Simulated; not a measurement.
Input:

Input:
```yaml
crystal:
  lattice:
    - [2.3870907574, 1.3781874914, 4.7441864191]
    - [-2.3870907574, 1.3781874914, 4.7441864191]
    - [0.0, -2.7563749828, 4.7441864191]
  atoms:
    - { symbol: V, position: [0.8397192495, 0.8397192495, 0.8397192495], spin: 1.09 }
    - { symbol: V, position: [0.6602807505, 0.6602807505, 0.6602807505], spin: 1.09 }
    - { symbol: V, position: [0.1602807505, 0.1602807505, 0.1602807505], spin: 1.09 }
    - { symbol: V, position: [0.3397192495, 0.3397192495, 0.3397192495], spin: 1.09 }
    - { symbol: O, position: [0.0756737873, 0.4243262127, 0.75], spin: 0.0 }
    - { symbol: O, position: [0.75, 0.0756737873, 0.4243262127], spin: 0.0 }
    - { symbol: O, position: [0.4243262127, 0.75, 0.0756737873], spin: 0.0 }
    - { symbol: O, position: [0.9243262127, 0.5756737873, 0.25], spin: 0.0 }
    - { symbol: O, position: [0.25, 0.9243262127, 0.5756737873], spin: 0.0 }
    - { symbol: O, position: [0.5756737873, 0.25, 0.9243262127], spin: 0.0 }
kpoints:
  mp_grid: { grid: [10, 10, 10] }
  band_path:
    path:
      - [[0.0, 0.0, 0.0], [0.5, 0.5, 0.5], [0.7770730575, 0.2229269425, 0.5]]  # Γ-T-H_2
      - [[0.5, -0.2229269425, 0.2229269425], [0.5, 0.0, 0.0], [0.0, 0.0, 0.0], [0.3614634712, -0.3614634712, 0.0]]  # H_0-L-Γ-S_0
      - [[0.6385365288, 0.0, 0.3614634712], [0.5, 0.0, 0.5], [0.0, 0.0, 0.0]]  # S_2-F-Γ
    npoints: 16
basis: { xc_grid: 2 }
hamiltonian:
  xc: pbesol
  pseudopotentials: { kind: paw }
magnetization: { spin_polarized: true }
scf:
  n_extra_bands: 23
  convergence: { dr2_threshold: 0.0000000001 }
  occupations: { method: gaussian, width: 0.05 }
checkpoint: { write: metal.run }
output:
  forces: true
  stress: true
  eigenvalues: true
  cutoff_correction: 700 eV
  dos:
    e_range: [-15.0, 12.0]
    de: 0.05
    nscf_kmesh: { grid: [16, 16, 16] }
    projected: { site_lists: { cell: [O, V] } }
```

Output (shortened):

```
Pseudopotential: V, paw, valence charge 13
Pseudopotential: O, paw, valence charge 6
Functional definition: PBEsol
Crystal: 10 atoms, lattice volume = 93.646 Å³
Basis set: ecut = 420 eV, 1803 PW (Γ), exchange–correlation on 80×80×80 points (8 copies of the dense FFT grid, shifted against one another)
Bands: 67, of which v1, the nominal top of the filled ones, is band 44 counted from 1 (43 counted from 0)
Symmetry: 12 space group operations
Space group: R-3c (ITA 167), of the structure as read, at distance tolerance 4.5e-5 Å
k-points: 116 of 1000
Starting moments: Σ|m| = 4.36 μB on 4 of 10 sites
iter 1 solved again at ethr=2.90e-3 eV; its pass at ethr=3.10e-3 eV (dr2=2.55e0 eV) is discarded
SCF iter   1: F=—  HF=-14913.355773 eV  |F-HF|=—  |Δ(HF+E_count)|=         —  Δρ=3.55e-2 (↑3.55e-2 ↓2.83e-2)  dr2=2.58e0  dr2_m=2.26e-1  M=4.254 μB ∫|m|=4.328 μB  β_m=0.30  ethr=2.90e-3  ⟨swp⟩=1.7  Hψ=72118  notcnv=0
Mixer restart at iter 1: flushing history
preconditioner: auto → Kerker (q_TF=auto, 2.700 Å⁻¹)
spin=Collinear: Kerker preconditioning applied to the charge; magnetization (m = ρ↑ − ρ↓) channel mixes plain (no charge-response kernel on spin).
SCF iter   2: F=—  HF=-14913.837071 eV  |F-HF|=—  |Δ(HF+E_count)|=   4.81e-1  Δρ=2.79e-2 (↑2.79e-2 ↓2.23e-2)  dr2=1.96e0  dr2_m=1.28e-1  M=4.307 μB ∫|m|=4.393 μB  β_m=0.63  ethr=2.90e-3  ⟨swp⟩=2.0  Hψ=19766  notcnv=0
SCF iter   3: F=—  HF=-14914.504856 eV  |F-HF|=—  |Δ(HF+E_count)|=   6.68e-1  Δρ=9.28e-3 (↑9.28e-3 ↓7.91e-3)  dr2=2.68e-1  dr2_m=3.73e-3  M=4.375 μB ∫|m|=4.491 μB  β_m=0.67  ethr=2.23e-3  ⟨swp⟩=3.4  Hψ=31987  notcnv=0  defer=2326
SCF iter   4: F=—  HF=-14914.492568 eV  |F-HF|=—  |Δ(HF+E_count)|=   1.23e-2  Δρ=4.11e-3 (↑4.11e-3 ↓3.59e-3)  dr2=7.90e-2  dr2_m=1.15e-3  M=4.377 μB ∫|m|=4.494 μB  β_m=0.84  ethr=3.05e-4  ⟨swp⟩=3.0  Hψ=25832  notcnv=0  defer=3484
SCF iter   5: F=—  HF=-14914.515807 eV  |F-HF|=—  |Δ(HF+E_count)|=   2.32e-2  Δρ=1.96e-3 (↑1.96e-3 ↓1.73e-3)  dr2=1.42e-2  dr2_m=6.21e-5  M=4.369 μB ∫|m|=4.480 μB  β_m=0.92  ethr=8.98e-5  ⟨swp⟩=2.1  Hψ=22321  notcnv=0  defer=3484
SCF iter   6: F=—  HF=-14914.518104 eV  |F-HF|=—  |Δ(HF+E_count)|=   2.30e-3  Δρ=9.61e-4 (↑9.61e-4 ↓7.16e-4)  dr2=2.49e-3  dr2_m=2.17e-5  M=4.374 μB ∫|m|=4.486 μB  β_m=0.92  ethr=1.61e-5  ⟨swp⟩=2.4  Hψ=26184  notcnv=0  defer=3484
SCF iter   7: F=—  HF=-14914.518546 eV  |F-HF|=—  |Δ(HF+E_count)|=   4.42e-4  Δρ=2.91e-4 (↑2.77e-4 ↓2.91e-4)  dr2=3.27e-4  dr2_m=5.25e-7  M=4.372 μB ∫|m|=4.484 μB  β_m=0.96  ethr=2.83e-6  ⟨swp⟩=2.8  Hψ=25781  notcnv=0  defer=3484
SCF iter   8: F=—  HF=-14914.518672 eV  |F-HF|=—  |Δ(HF+E_count)|=   1.26e-4  Δρ=7.48e-5 (↑7.48e-5 ↓5.58e-5)  dr2=1.32e-5  dr2_m=5.62e-7  M=4.371 μB ∫|m|=4.483 μB  β_m=0.98  ethr=3.71e-7  ⟨swp⟩=2.0  Hψ=20052  notcnv=0  defer=3484
SCF iter  14: F=-14914.518684 eV  HF=-14914.518684 eV  |F-HF|=3.64e-12  |Δ(HF+E_count)|=  3.64e-12  Δρ=2.85e-8 (↑2.85e-8 ↓2.36e-8)  dr2=2.42e-12  dr2_m=8.35e-15  M=4.371 μB ∫|m|=4.482 μB  ethr=1.00e-12  ⟨swp⟩=8.2  Hψ=63666  notcnv=0
SCF 1 converged in 14 iterations: F = -14914.518684 eV  dr2 = 2.42e-12
NSCF: frozen V_eff on 115 k-points
NSCF: frozen V_eff on 417 k-points
SCF converged after 14 iterations
Magnetization: 4.3710 μB (46.1855 up, 41.8145 down)
Absolute magnetization: 4.4877 μB (∫|ρ↑−ρ↓|, with the PAW one-centre terms)
Spin contamination: 0.0518 ħ² per cell (⟨S²⟩ above its minimum at these occupations)
Per-site moments (μB) at R_I (Å): [(0.8040928360647701, 0.8032041587193488), (0.80409283606477, 0.8032041587193487), (0.8040928360647701, 0.8032041587193488), (0.8040928360647698, 0.8032041587193488), (0.0032807867984775137, 0.8032041587193488), …
Free energy (F): -14914.518684 eV
Harris-Foulkes:  -14914.518684 eV  (|F-HF|=3.64e-12)
Internal energy: -14914.516749 eV  (E = F + TS)
E sigma→0 (E₀):  -14914.517716 eV
Entropy (-TS):   -0.001936 eV (-0.194 meV/atom)
Estimated correction to a cutoff of 700 eV: -0.046550 eV
Fermi energy:    14.105790 eV
--- Per-component energies (eV) ---
  E_band       = -671.019807
  E_kinetic    = 2399.891645
  E_local      = -5919.366270  (includes V_loc(G=0)·N_el)
  E_nonlocal   = 111.134229
  E_hartree    = 2479.613035
  E_xc         = -955.856741
  E_vxc        = -1221.823110  (∫ρ·V_xc dr)
  E_paw        = -5258.659849  (= ΣΔE_a)
  E_vpaw       = -1000.098368  (= ΣTr[D̂ρ^β])
  E_aug_tail   = 0.016063  (compensation charges beyond the density's cutoff)
  E_ewald      = -7772.099306
  E_core_change = 0.810444  (= ΣΔE_core)
  E_smearing   = -0.001936  (= −TS)
  E_closure    = 0.000000  (closes the sum)
  Σ components = -14914.518684   (vs F -14914.518684, Δ=0.00e0)
  [band-id]    e_kinetic+e_local+e_nonlocal+2·e_hartree+e_vxc+e_vpaw+e_augmentation_tail = -671.019740   (vs E_band -671.019807, Δ=6.78e-5)
--- Forces (eV/Å), atoms counted from 1 ---
  atom   1  V      0.00000000     0.00000000    -0.00074812
  atom   2  V      0.00000000     0.00000000     0.00074812
  atom   3  V      0.00000000     0.00000000     0.00074812
  atom   4  V      0.00000000     0.00000000    -0.00074812
  atom   5  O     -0.00063009     0.00000000     0.00000000
  atom   6  O      0.00031505    -0.00054567     0.00000000
  atom   7  O      0.00031505     0.00054567     0.00000000
  atom   8  O      0.00063009     0.00000000     0.00000000
  atom   9  O     -0.00031505     0.00054567     0.00000000
  atom  10  O     -0.00031505    -0.00054567     0.00000000
  max |Σ_I F_I| component: 5.89e-18 eV/Å
--- Stress (GPa, compression-positive) ---
        0.008525       0.000000       0.000000
        0.000000       0.008525       0.000000
        0.000000       0.000000      -0.021877
  P = ⅓ Tr σ = -0.0016 GPa (-0.016 kbar)
--- Band table (eV; the first three rows and the last of 232) ---
  k-point 0 ↑: bands = ["-51.3584", "-51.2949", "-51.2832", "-51.2296", "-25.5535", "-25.5535", "-25.4843", "-25.4732", "-25.4732", "-25.3180", "-25.2399", "-25.2399", "-25.2312", "-25.2312", "-24.9896", "-24.9396", "-7.0734", "-5.6305", "-5.6305", "-5.3570", …
  k-point 1 ↑: bands = ["-51.3566", "-51.2945", "-51.2838", "-51.2312", "-25.5537", "-25.5515", "-25.4784", "-25.4780", "-25.4675", "-25.3212", "-25.2477", "-25.2371", "-25.2325", "-25.2291", "-24.9894", "-24.9414", "-7.0220", "-5.6323", "-5.6280", "-5.3731", …
  k-point 2 ↑: bands = ["-51.3513", "-51.2958", "-51.2832", "-51.2358", "-25.5540", "-25.5435", "-25.4918", "-25.4619", "-25.4524", "-25.3307", "-25.2696", "-25.2403", "-25.2270", "-25.2227", "-24.9886", "-24.9469", "-6.8734", "-5.6368", "-5.6201", "-5.4145", …
  k-point 115 ↓: bands = ["-50.3143", "-50.3143", "-50.2252", "-50.2252", "-24.6046", "-24.6046", "-24.4133", "-24.4133", "-24.4133", "-24.4133", "-24.2055", "-24.2055", "-24.1089", "-24.1089", "-24.1089", "-24.1089", "-6.2215", "-6.2215", "-5.3563", …
```

Cost: about 10 core-minutes (a rough figure) on shared cores.

The cell was relaxed with PBEsol under the symmetry of its start. The final state is ferromagnetic, chosen from 5 collinear starts compared on coarse meshes (ties went to the first, and starts can fall back to one state), not a proven ground state. No Hubbard U is applied. The compound may be a true metal, but semilocal functionals without U, or a wrong spin order, can also close a gap.

Potentials: the later of the program's two PAW sets.

The program is a plane-wave DFT code.
